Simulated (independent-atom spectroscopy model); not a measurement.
Calculated: angle-resolved photoelectron peak ratio of a uniform film on a substrate, with effective attenuation lengths from TPP-2M inelastic mean free paths (nominal band gaps) corrected for elastic scattering by the single-scattering albedo, Dirac-Hartree-Slater cross sections, magic-angle geometry in the dipole approximation. Angles are from the surface normal. Film Ru (11.65 g/cm³) on Al₂O₃ (3.95 g/cm³), photon energy 1253.6 eV, peaks Ru 3d5/2 (film) and O 1s (substrate).

Attenuation lengths: 1.08 nm for the film peak in the film, 0.850 nm for the substrate peak in the film and 1.62 nm in the substrate.

Task: The model is R = R∞·[1 − exp(−d/(L_f cos θ))]/exp(−d/(L_s cos θ)), with L_f and L_s the lengths of the film and substrate peaks in the film, and R∞ = 1.717 the ratio of the two bulk signals. How thick is the film?

```tsv
emission angle (°)	film/substrate ratio
0	1.34
10	1.37
20	1.47
30	1.65
40	1.99
45	2.26
50	2.65
55	3.22
```

Result: d = 0.56 nm. At normal emission 1 − exp(−d/L_f) = 0.404 and exp(−d/L_s) = 0.517, which gives R ≈ 1.34.
